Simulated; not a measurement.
Screening candidate structures of Sc2F3

Computed with DFT PBE, scalar-relativistic, plane waves, PAW. The screen uses 420 eV, coarse Γ-centred meshes (up to 0.6 Å⁻¹ on the start cell), Gaussian smearing of 0.2 eV, tolerances of 0.08 eV/Å and 0.8 GPa and 16 steps at most, with the symmetry of each start kept. No spin polarisation. Energies are free energies per atom, good to about 0.1 eV/atom between metallic cells, end volumes are rough, and groups of ends are read at 0.1 Å.

The candidates are structure types from databases with the species swapped, cells proposed by chemical analogy and random cells on Wyckoff sites, with guessed sizes.

| # | made from | sites | V start (Å³/atom) |
| --- | --- | --- | --- |
| 1 | Br2Cl3 cell (R-3m) | Sc 6c; F 9d | 19.1 |
| 2 | random sites (I4_1/amd) | Sc 8e; F 8c, 4a | 15.5 |
| 3 | proposed by analogy (R-3m) | Sc 6c; F 6c, 3a | 13.6 |
| 4 | proposed by analogy (Pm-3m) | Sc 1a, 1b; F 3d | 13.6 |
| 5 | Sb2Te3 cell (R-3m) | Sc 6c; F 6c, 3a | 14.9 |
| 6 | proposed by analogy (C2/m) | Sc 4i, 4i; F 4i, 4i, 4i | 13.7 |
| 7 | random sites (Pmmm) | Sc 2q; F 2t, 1h | 16.9 |
| 8 | random sites (C2/m) | Sc 2d, 2b; F 4h, 2c | 15.3 |
| 9 | random sites (Cmmm) | Sc 4f; F 4j, 2a | 14.3 |
| 10 | random sites (P6/mmm) | Sc 2e; F 3f | 15.6 |
| 11 | random sites (R-3c) | Sc 6a, 6b; F 18e | 17.4 |
| 12 | random sites (Immm) | Sc 4h; F 2c, 4g | 16.7 |
| 13 | random sites (P-6m2) | Sc 2g; F 2h, 1c | 16.6 |
| 14 | random sites (Immm) | Sc 4j; F 4h, 2a | 16.1 |
| 15 | In3Ni2 cell (P-3m1) | Sc 2d; F 1a, 2d | 13.1 |
| 16 | random sites (P4_2/n) | Sc 4e; F 4d, 2a | 14.9 |
| 17 | Fe3Ge2 cell (P-6m2) | Sc 1f, 1c; F 2g, 1e | 13.5 |
| 18 | Be3N2 cell (P6_3/mmc) | Sc 2a, 2c; F 4f, 2b | 11.6 |
| 19 | proposed by analogy (R-3c) | Sc 12c; F 18e | 13.6 |
| 20 | random sites (Amm2) | Sc 4d; F 4e, 2a | 16.8 |
| 21 | random sites (I4/mmm) | Sc 8h; F 8h, 4c | 17.5 |
| 22 | random sites (P4mm) | Sc 1a, 1b; F 2c, 1a | 17.1 |
| 23 | proposed by analogy (P4/mbm) | Sc 2a, 2c; F 2b, 4g | 13.6 |
| 24 | proposed by analogy (P-3m1) | Sc 2d; F 2d, 1a | 13.6 |
| 25 | Pm2O3 cell (P-3m1) | Sc 2d; F 2d, 1b | 19.1 |
| 26 | Sc2Se3 cell (Immm) | Sc 4j; F 2c, 4i | 14.5 |
| 27 | random sites (P6/mmm) | Sc 1a, 1b; F 3g | 15.6 |
| 28 | random sites (R-3m) | Sc 3b, 3a; F 9d | 16.8 |

Q: Rank the ends, and say which starts fall together.

A: The lowest end, though stopped early, has space group C2/m (No. 12) and 14.5 Å³/atom; only candidate 6 reaches it. The lowest start before relaxing, candidate 6, is that one.

```tsv
#	E start (eV/atom)	E end (eV/atom)	end group	V end (Å³/atom)	finished	same end as
6	0.41	0.00	C2/m	14.5	stopped early	-
20	0.85	0.25	Cmmm	16.3	yes	-
16	3.65	0.28	P4_2/n	15.4	yes	-
22	1.15	0.42	P4mm	15.5	yes	-
18	0.76	0.43	P6_3/mmc	14.3	yes	-
26	0.54	0.44	Immm	13.6	yes	-
1	0.65	0.45	R-3m	18.5	yes	-
17	0.58	0.50	P-6m2	12.6	yes	-
24	0.60	0.52	P-3m1	13.9	yes	-
25	0.89	0.52	P-3m1	13.8	yes	24
5	0.58	0.53	R-3m	15.6	yes	-
3	0.59	0.53	R-3m	14.9	yes	5
12	0.92	0.53	Immm	22.5	yes	-
11	0.75	0.53	R-3c	14.5	yes	-
15	0.84	0.57	P-3m1	12.6	yes	-
19	0.62	0.57	R-3c	14.3	yes	-
28	0.76	0.58	R-3m	13.9	yes	-
23	0.84	0.62	P4/mbm	14.3	yes	-
7	3.00	0.68	Pmmm	12.9	stopped early	-
14	1.46	0.68	Immm	13.2	yes	-
13	20.22	0.75	P-6m2	16.2	stopped early	-
4	0.87	0.80	Pm-3m	15.5	yes	-
2	2.28	0.89	I4_1/amd	28.1	stopped early	-
8	6.01	1.00	C2/m	14.9	stopped early	-
9	5.48	1.05	Cmmm	14.9	stopped early	-
21	1.58	1.34	I4/mmm	21.3	yes	-
10	2.03	1.47	P6/mmm	18.2	yes	-
27	1.87	1.55	P6/mmm	21.4	yes	-
```

Energies count from the lowest end; groups are read at 0.1 Å. Cells stopped early, at the step cap or the time limit, are upper bounds. Ends are matched loosely, so a merged end can be a slightly distorted copy, and ends listed apart can be strained forms of one structure.

The runs shown took about 23 CPU minutes on Arm Neoverse V2, a shared host. Some types were kept out of the candidates beforehand, so the set may lack a known form.
